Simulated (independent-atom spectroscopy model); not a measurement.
Simulated for a thin foil from relativistic binary-encounter-Bethe cross sections with tabulated yields, Coster-Kronig feeding and branching; no absorption or detector response. Only a fixed set of main lines is modelled (Kα, Kβ; from Sc Lℓ, Lη, Lα, Lβ1-4,6,15, Lγ1-3; from Gd Mα and Mβ, which are rough), and Siegbahn partners within 80 eV are merged at their weighted mean. Lines under 0.5 % are left out. Conditions: 100 keV beam, spectrum up to 40 keV.

**Question.** Every element of the compound shows at least one peak. Which elements are present, and in what ratio?

```tsv
energy (keV)	relative intensity
0.811	6.2
0.831	1.5
0.929	99.8
0.949	25.6
1.022	5.0
1.037	4.9
1.068	1.9
1.188	100.0
1.219	42.3
1.291	5.5
1.686	2.0
1.762	0.73
1.922	50.4
1.996	21.5
2.068	3.2
8.041	82.8
8.905	11.1
9.876	71.3
10.980	10.2
14.933	22.4
16.734	3.6
```

In this model the signal per atom, relative to the largest, is 0.990 for the peak at 0.929, 0.991 for the peak at 1.188, 1.00 for the peak at 1.922.

**Answer.** YCu₂Ge₂. Assignments: 0.811 Cu Lℓ, 0.831 Cu Lη, 0.929 Cu Lα1,2, 0.949 Cu Lβ1, 1.022 Cu Lβ3,4, 1.037 Ge Lℓ, 1.068 Ge Lη, 1.188 Ge Lα1,2, 1.219 Ge Lβ1, 1.291 Ge Lβ3,4, 1.686 Y Lℓ, 1.762 Y Lη, 1.922 Y Lα1,2, 1.996 Y Lβ1, 2.068 Y Lβ3,4, 8.041 Cu Kα1,2, 8.905 Cu Kβ1,3, 9.876 Ge Kα1,2, 10.980 Ge Kβ1,3, 14.933 Y Kα1,2, 16.734 Y Kβ1,3. Intensity over signal per atom gives Cu 99.8/0.990 ≈ 100, Ge 100.0/0.991 ≈ 100, Y 50.4/1.00 ≈ 50, in the ratio 2 : 2 : 1.
